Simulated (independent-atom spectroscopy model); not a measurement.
**X-ray reflectivity of GaN / La₂O₃ / W / SiO₂**

Simulated: specular X-ray reflectivity by Parratt recursion with Névot-Croce roughness and Henke factors; no beam divergence or background; θ is the grazing angle of incidence, not 2θ. Photon energy 8047.8 eV; layers from the top.

| layer | density (g/cm³) | thickness (nm) | roughness of its top (nm) |
| --- | --- | --- | --- |
| GaN | 5.26 | 15.7 | 0.36 |
| La₂O₃ | 6.18 | 4.33 | 0.27 |
| W | 17.36 | 8.81 | 0.49 |
| SiO₂ | 2.2 | substrate | 0.19 |

(θ (°), log₁₀ R): (0.080, -0.01), (0.110, -0.01), (0.140, -0.01), (0.170, -0.01), (0.200, -0.02), (0.230, -0.02), (0.260, -0.03), (0.290, -0.05), (0.320, -0.10), (0.350, -0.40), (0.380, -0.49), (0.410, -0.28), (0.440, -0.34), (0.470, -0.57), (0.500, -0.64), (0.530, -0.53), (0.560, -0.58), (0.590, -0.86), (0.620, -1.31), (0.650, -1.47), (0.680, -1.58), (0.710, -2.12), (0.740, -2.57), (0.770, -1.98), (0.800, -1.88), (0.830, -2.05), (0.860, -2.06), (0.890, -1.81), (0.920, -1.70), (0.950, -1.80), (0.980, -2.11), (1.010, -2.61), (1.040, -2.73), (1.070, -2.66), (1.100, -2.93), (1.130, -4.19), (1.160, -3.27), (1.190, -2.74), (1.220, -2.67), (1.250, -2.87), (1.280, -3.03), (1.310, -2.79), (1.340, -2.59), (1.370, -2.61), (1.400, -2.83), (1.430, -3.23), (1.460, -3.31), (1.490, -3.12), (1.520, -3.15), (1.550, -3.50)

The reflectivity stays below one half from 0.44° on. Away from its ends the grid shows 8 minima deeper than 0.02 in log₁₀ R, and log₁₀ R is -3.5 at 1.55°.
